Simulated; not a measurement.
**Question.** CdNi$_{3}$N (anti-perovskite, Pm-3m) is relaxed with DFT-PBEsol with PAW potentials. What lattice parameters of the conventional cell result?

**Answer.** a = 3.797 Å.

**Question.** Is it a metal or does it have a gap at this level?

**Answer.** No gap at this level.

The workflow started from an entry of the Crystallography Open Database (COD). Its standing as an ambient phase is unchecked. The PBEsol relaxation kept the symmetry of its start; its stability against distortions is not shown here. The workflow began spin-polarised and lost its moments. Scalar-relativistic: spin–orbit coupling is off unless named, which matters more the heavier the elements.

Potentials: the later of the program's two PAW sets.
